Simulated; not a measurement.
TiAs₄Ge₂:
```
CELL_PARAMETERS angstrom
      3.74985     0.00000     0.00000
     -1.87492     3.24746     0.00000
      0.00000     0.00000    46.00000
ATOMIC_POSITIONS crystal
  As 0.33333 0.66667 0.39340
  Ge 0.66667 0.33333 0.41756
  As 0.66667 0.33333 0.46947
  Ti 0.00000 0.00000 0.50000
  As 0.33333 0.66667 0.53053
  Ge 0.33333 0.66667 0.58244
  As 0.66667 0.33333 0.60660
```
The layer is periodic in x and y and isolated along z.

Relaxed with r²SCAN+D4.

### Question
All from r²SCAN+D4 (plane waves, PAW), unless another level is named. Give the electronic character.

### Answer
metallic.

### Question
And the gap with spin–orbit coupling?

### Answer
none.

### Question
And the work function?

### Answer
4.76 eV.

Space group P-3m1 (MA2Z4 (octahedral core, outer Z over the far inner Z)-type). The layer was typed in or built on a layer type; whether it exists free-standing was not checked. The cell was relaxed with r²SCAN+D4 under the symmetry of its start; its stability against distortions is not shown here. The run is not spin-polarised. Spin–orbit coupling is left out wherever it is not named.

Potentials: the later of the program's two PAW sets.
